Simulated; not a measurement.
KNbO3 in space group P4mm (No. 99; Nb on 1b, K on 1a, O on 1b, O on 2c) is relaxed with PBE (plane waves, PAW). What lattice parameters of the conventional cell result?

a = 3.993 Å, c = 4.221 Å.

Give the free coordinates with the occupied sites.

In one choice of origin and axes:

```csv
atom,site,symmetry,x,y,z
Nb,1b,4mm,0.5000,0.5000,0.4585
K,1a,4mm,0.0000,0.0000,0.9409
O,1b,4mm,0.5000,0.5000,0.8930
O,2c,2mm.,0.0000,0.5000,0.4068
```

Is it a metal or does it have a gap at this level?

A gap of 1.59 eV, indirect.

This is a known high-temperature phase of the composition, computed here at zero pressure and temperature. The cell was relaxed with PBE under the symmetry of its start; its stability against distortions is not shown here. No spin polarisation was allowed. Scalar-relativistic: spin–orbit coupling is off unless named, which matters more the heavier the elements.

Potentials: the later of the program's two PAW sets.
